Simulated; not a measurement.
# BaTiO₃: excitons and shallow donors from band masses and screening

Theory: DFT r2SCAN, scalar-relativistic, plane waves, PAW.

Cutoff 500 eV; k points 6×6×6 on the computed 5-atom cell (Γ-centred); Gaussian smearing, width 0.02 eV; no spin polarisation.

Relaxed cell: R3m, a = 5.680 Å, b = 5.680 Å, c = 6.994 Å, α = 90.00°, β = 90.00°, γ = 120.00°, 5 atoms in the primitive cell. Whether it is the stable form of this composition wasn't checked.

The calculation gives a Kohn–Sham gap of 2.87 eV, an electron mass of 1.45 mₑ and a hole mass of 1.55 mₑ (harmonic means over x, y, z and over the bands degenerate at each edge), and ε∞ = 5.45 (independent particles, mean of the diagonal). Masses and screening differ among the axes, which the isotropic model averages.

Q: Estimate the binding energy and radius of a Wannier–Mott exciton and of a shallow donor, and say whether the hydrogenic model can hold.

A: The reduced mass is μ = mₙmₕ/(mₙ + mₕ) = 0.751 mₑ, with mₙ and mₕ the band masses. With E_b = 13.606 eV × μ/ε² and a = 0.529 Å × ε/μ (μ in mₑ) the exciton has E_b = 343 meV and a = 3.8 Å. For a donor μ is the electron mass: 666 meV and 2.0 Å. The radius isn't large against the shortest lattice vector (4.02 Å), so the continuum picture is doubtful and the numbers are only a scale. In a polar crystal the ions screen too, so a state bound more weakly than an optical phonon feels the larger static constant, which lowers the energy and widens the orbit. The other way, the small Kohn–Sham gap and the missing local fields make ε∞ too large and the masses tend to be too light, which underbinds. The edges lie at different points of the zone, so the exciton is indirect.

Spin-orbit coupling is left out, which matters for the bands of heavy elements.


Cost: 4 runs of about 3.2 core-minutes in all, on Intel Xeon 6975P-C (Granite Rapids) (shared hosts).